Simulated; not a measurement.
In the unnamed program at the r²SCAN level (PAW), LiCu2P2 in the tetragonal phase (I4/mmm; P on 4e, Cu on 4d, Li on 2a) relaxes to a = 3.858 Å, c = 9.490 Å. Its formation energy from the elements is -384 meV/atom, with no fitted shifts.

Electronic character: metallic (no gap).

Bader charges are P -0.68, Cu +0.23, Li +0.91 e.

The workflow started from an entry of the Crystallography Open Database (COD). Whether it is the stable phase at ambient conditions was not checked. The r²SCAN relaxation kept the symmetry of its start; whether a distortion lowers the energy is not shown. No spin polarisation was allowed. The references are the lowest solids computed at this level, not always the standard phases.

Potentials: the later of the program's two PAW sets.
